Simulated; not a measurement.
Q: Monolayer Si (P4/mmm in the vacuum cell, 4 atoms; Si with 3 neighbours) is relaxed with PBE (plane waves, PAW). What in-plane lattice and thickness result?

A: a = 5.439 Å; 0.00 Å between the outermost nuclei.

Electronic character: metallic. Work function: 4.71 eV.

The layer was typed in or built on a layer type; whether it exists free-standing was not checked. It is flat by the symmetry kept. The PBE relaxation kept the symmetry of its start; whether a distortion lowers the energy is not shown.

Potentials: the later of the program's two PAW sets.
